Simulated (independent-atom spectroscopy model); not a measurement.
Model calculation of the refractive index n = 1 − δ + i β from Henke atomic scattering factors, independent atoms; the tables cover 30 eV to 30 keV.

The intended calculation: LaIn₂Cu₉, density 8.529 g/cm³, photon energy 2984.3 eV.

Question: This was typed. What does the program do?

```yaml
formula: La9In2Cu
density: 8.529   # g/cm3
photon_energy: 2984.3   # eV
```

Answer: It runs and returns δ = 1.496e-04, β = 2.634e-05. The atom counts were typed in reverse order, La₉In₂Cu for LaIn₂Cu₉. The sound input gives δ = 1.681e-04 and β = 2.116e-05.
